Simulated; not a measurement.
NaFeO2-type NaCmSe₂

Level of theory: DFT, PBE+U (U_eff = 2 eV on Cm 5f), scalar-relativistic, collinear spin; plane waves to 420 eV with PAW datasets, 6×6×6 k-mesh, Gaussian smearing of 0.05 eV; PAW files: the program's generated set soft_2.

```
Na Cm Se
1.0
     2.11889    1.22334    7.01127
    -2.11889    1.22334    7.01127
     0.00000   -2.44668    7.01127
Na Cm Se
1 1 2
Cartesian
  0.0000 0.0000 10.5169
  0.0000 0.0000 0.0000
  0.0000 0.0000 5.3736
  0.0000 0.0000 15.6602
```

The cell came from substitution into a structure type; no database entry of this phase was matched, which doesn't show that none exists.

The geometry is fixed. Moments are started on Cm in several ways. q is the propagation vector of an order in a doubled cell, in units of this cell's reciprocal vectors; doubled cells take an equivalent mesh or are counted from a ferromagnetic run in the same cell, unless said otherwise. Energies count from the first row, the state in which the cell was relaxed.

The starts:
- ferromagnetic
- no spin polarisation
- antiparallel, q = (0, 0, 1/2)
- antiparallel, q = (0, 1/2, 1/2)
- antiparallel, q = (1/2, 1/2, 1/2)

Question: Which start ends lowest?

Answer: Lowest, alike within 0.5 meV/atom: antiparallel, q = (0, 0, 1/2); antiparallel, q = (0, 1/2, 1/2).

```
                            start  largest typed moment (μB)  ΔE (meV/atom)  gap on the mesh (eV)  P (GPa)  final spin moments (μB)
                    ferromagnetic                      7.45*            0.0                  1.40      0.0                  Cm 6.77
             no spin polarisation                       0.00         1563.8                 metal     -1.8                     none
    antiparallel, q = (0, 0, 1/2)                      7.00*           -1.6                  1.93      0.0           Cm 6.75, -6.75
  antiparallel, q = (0, 1/2, 1/2)                      7.00*           -1.6                  1.94      0.0           Cm 6.75, -6.75
antiparallel, q = (1/2, 1/2, 1/2)                      7.00*           -0.1                  1.59      0.0           Cm 6.77, -6.77
```

A star marks runs that didn't start from the typed moments alone: they went on from the state of an earlier run.

The next distinct energy lies only 1.5 meV/atom above the lowest at one geometry; relaxing each state, or a finer mesh, could change the order.

The atoms aren't at rest in: no spin polarisation (forces up to 0.29 eV/Å), so relaxing would lower that row.

The row without spin polarisation prices the pairing of the open shell's electrons, in one of several fillings that the shell can take under U, not a magnetic ordering energy.

Only orders that fit these small cells were tried, so the real crystal's order may be another.

Hund's first rule gives Cm³⁺ with 7 f electrons 7 unpaired spins, a spin moment of 7 μB; the run has 6.75 μB on Cm (atomic spheres) and 7.14 f electrons on orthogonalised orbitals. The moment is close to the ion's, so in this run the shell is localised and nearly fully polarised.

Spin–orbit coupling is left out. Site moments are of spin, integrated over atomic spheres.

A lower state of the open shells can't be excluded.

Cost: 7 of the runs behind this (inputs of 4 to 8 atoms) needed 8.9 to 54 s of wall time each (median 45 s), on 2 threads of Arm Neoverse V1. For example: PBE+U single point (5 runs, 4 to 8 atoms), 8.9 to 46 s each; PBE+U fixed-volume relaxation (4 atoms), 45 s. Launch command: `dft run input.yaml --threads 2 --pin off --max-ram 3072MiB --backend cpu --events-out ev --progress --plain --runs-dir out`. Each time covers all that its run computed. The hosts were shared, and the program was a development build.
